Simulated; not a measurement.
Ba:
```
CELL_PARAMETERS angstrom
      0.00000     3.57514     3.58844
      2.53766     0.00000     3.58844
      2.53766     3.57514     0.00000
ATOMIC_POSITIONS crystal
  Ba 0.50000 0.50000 0.50000
```

Relaxed with r²SCAN. Special points in fractions of this cell's reciprocal vectors: Γ (0.000, 0.000, 0.000); Y (0.500, 0.000, 0.500); C0 (0.500, 0.249, 0.749); A0 (0.500, 0.751, 0.251); Z (0.500, 0.500, 0.000); B0 (0.998, 0.500, 0.498); D0 (0.002, 0.500, 0.502); T (0.000, 0.500, 0.500); G0 (0.002, 0.502, 0.500); H0 (0.998, 0.498, 0.500); L (0.500, 0.500, 0.500).

Problem. List the band energies nearest the Fermi level at these points for DFT-r²SCAN with PAW potentials.

Solution. In eV from the Fermi level; about four levels below and three above (degenerate sets whole), none deeper than 8.9 eV; points with the same levels are listed once.

```
k         below           above
--  -----------  --------------
Γ         -2.83  2.10 2.12 2.13
Y         -0.83  0.90 1.13 3.46
C0            –  0.55 0.55 0.57
Z         -0.83  0.90 1.10 3.49
B0  -0.56 -0.55  4.24 4.25 4.26
T   -0.56 -0.55  4.24 4.25 4.27
L         -0.83  0.91 1.11 3.46
```

Space group Fmmm (nearly bcc (W type)). The cell lies within 0.08 Å of space group Im-3m (bcc (W type)), so the lower symmetry may be a remainder of the relaxation. The r²SCAN relaxation kept the symmetry of its start. Scalar-relativistic: spin–orbit coupling is off unless named, which matters more the heavier the elements.

Potentials: the later of the program's two PAW sets.
